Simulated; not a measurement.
A starting guess for MoP:

```xyz
2
Lattice="3.3225 0.0000 0.0000 -1.6613 2.8774 0.0000 0.0000 0.0000 3.2426" Properties=species:S:1:pos:R:3 pbc="T T T"
Mo     0.0000     0.0000     0.0000
P      1.6613     0.9591     1.6213
```

What pressure does PBEsol in a plane-wave PAW code find here?

-17.8 GPa.

Cell and atoms are relaxed under the start's symmetry. What changes?

The volume shrinks by 8.9 % and the energy changes by -84 meV/atom; space group P-6m2. Structure at the end of this first relaxation, on a coarse k-mesh:
```xyz
2
Lattice="3.2003 0.0000 0.0000 -1.6001 2.7715 0.0000 0.0000 0.0000 3.1828" Properties=species:S:1:pos:R:3 pbc="T T T"
Mo     0.0000     0.0000     0.0000
P      1.6001     0.9238     1.5914
```

The cell was relaxed with PBEsol under the symmetry of its start. No spin polarisation was allowed.

Potentials: the later of the program's two PAW sets.
